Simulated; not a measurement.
Here is the system:

KIO$_{3}$:
Space group R3c, hexagonal axes (No. 161); a = b = 6.194 Å, c = 15.494 Å, α = β = 90.00°, γ = 120.00°

```json
[
 {"atom": "K", "site": "6a", "symmetry": "3.", "x": "0.0000", "y": "0.0000", "z": "0.2547"},
 {"atom": "I", "site": "6a", "symmetry": "3.", "x": "0.0000", "y": "0.0000", "z": "0.0037"},
 {"atom": "O", "site": "18b", "symmetry": "1", "x": "0.0973", "y": "0.2958", "z": "0.0598"}
]
```
(The calculation used a cell of 10 atoms; values per cell refer to that cell.)

This is the PBEsol-relaxed structure.

Task: All from PBEsol in a plane-wave PAW code, unless another level is named. Predict the Born charges (a third of the trace).

Result: K +1.24, I +4.04, O -1.76 e.

Task: And the Bader charges?

Result: K +0.86, I +2.53, O -1.13 e.

Task: Next, the electronic dielectric constant ε∞ (DFPT)?

Result: 4.13 (xx = yy), 3.52 (zz).

The workflow started from a Materials Project entry (that database holds measured and hypothetical structures alike); the Crystallography Open Database copy checked does not list it. COD files the formula under space group No. 1, 160, so this cell is another polymorph or a model. Its standing as an ambient phase is unchecked. The PBEsol relaxation kept the symmetry of its start; its stability against distortions is not shown here. Spin–orbit coupling is left out wherever it is not named.

Potentials: the later of the program's two PAW sets.
